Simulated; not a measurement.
TiSe2:
```xyz
3
Lattice="3.5597 0.0000 0.0000 -1.7799 3.0828 0.0000 0.0000 0.0000 6.3170" Properties=species:S:1:pos:R:3 pbc="T T T"
Ti     0.0000     0.0000     0.0000
Se     0.0000     2.0552     1.5183
Se     1.7799     1.0276     4.7987
```

Relaxed with r²SCAN. Special points in fractions of this cell's reciprocal vectors: Γ (0.000, 0.000, 0.000); M (0.500, 0.000, 0.000); K (0.333, 0.333, 0.000); A (0.000, 0.000, 0.500); L (0.500, 0.000, 0.500); H (0.333, 0.333, 0.500).

List the band energies nearest the Fermi level at these points for r²SCAN (plane waves, PAW).

In eV from the Fermi level; about four levels below and three above (degenerate sets whole), none deeper than 8.9 eV; points with the same levels are listed once.

```
k                          below                above
-  -----------------------------  -------------------
Γ        -5.31 -2.65 -2.65 -0.37  0.23 0.23 0.42 0.42
M        -2.92 -2.64 -2.63 -1.54       0.12 1.32 1.73
K  -4.16 -4.16 -2.70 -2.70 -2.69       1.11 1.57 1.57
A        -4.18 -2.62 -2.62 -2.43  0.12 0.12 0.41 0.41
L        -2.75 -1.62 -1.33 -0.06       1.31 1.70 3.18
H        -4.12 -3.12 -2.40 -2.40       1.11 1.34 1.34
```

Space group P-3m1 (CdI2 type). Symmetry was held in the r²SCAN relaxation. No spin polarisation was allowed. A crystal of weakly bound layers computed without a dispersion correction: the cell and the soft elastic constants depend strongly on that. Spin–orbit coupling is left out wherever it is not named.

Potentials: the earlier of the program's two PAW sets.
